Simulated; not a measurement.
Input and command of a plane-wave DFT calculation:

```yaml
crystal:
  lattice:
    - [2.9036957659, 0.0, 0.0]
    - [-1.4518478829, 2.5146742981, 0.0]
    - [0.0, 0.0, 28.4956926586]
  atoms:
    - { symbol: Ag, position: [0.6666666667, 0.3333333333, 0.2982906961] }
    - { symbol: Ag, position: [0.3333333333, 0.6666666667, 0.3815988366] }
    - { symbol: Ag, position: [0.6666666667, 0.3333333333, 0.4641751585] }
    - { symbol: Ag, position: [0.3333333333, 0.6666666667, 0.5467483708] }
    - { symbol: Ag, position: [0.6666666667, 0.3333333333, 0.6303000624] }
    - { symbol: "N", position: [0.0, 0.0, 0.6787284343] }
basis:
  ecutwfc: 500
kpoints:
  mp_grid: { grid: [12, 12, 1] }
hamiltonian:
  xc: r2scan
scf:
  occupations: { method: gaussian, width: 0.1 }
output:
  forces: true
  eigenvalues: true
  write_density: true
  write_potential: true
  elf: true
  volumetric_format: npy
relax:
  adjacent_minimum: "off"
  f_tol: 0.03
  max_steps: 70
  constraints: [{ sites: [0, 1] }]
efield:
  axis: 3
  dipole_correction: true
  ramp_width: 0.04
```

```bash
dft run input.yaml --threads 2 --pin off --max-ram 5120MiB --backend cpu --events-out ev --progress --plain --runs-dir out
```

Processor: Intel(R) Xeon(R) 6975P-C (Granite Rapids), 2 threads, on a host shared with other jobs.

Task: Estimate time, memory and problem size.

Result: About 69 s on 2 threads of Intel(R) Xeon(R) 6975P-C (Granite Rapids) (shared host), peak memory 1.1 GiB. It solves 60 bands at 19 k points (the mesh reduced by symmetry) with about 5275 plane waves, in 40 SCF iterations over 5 ionic steps.
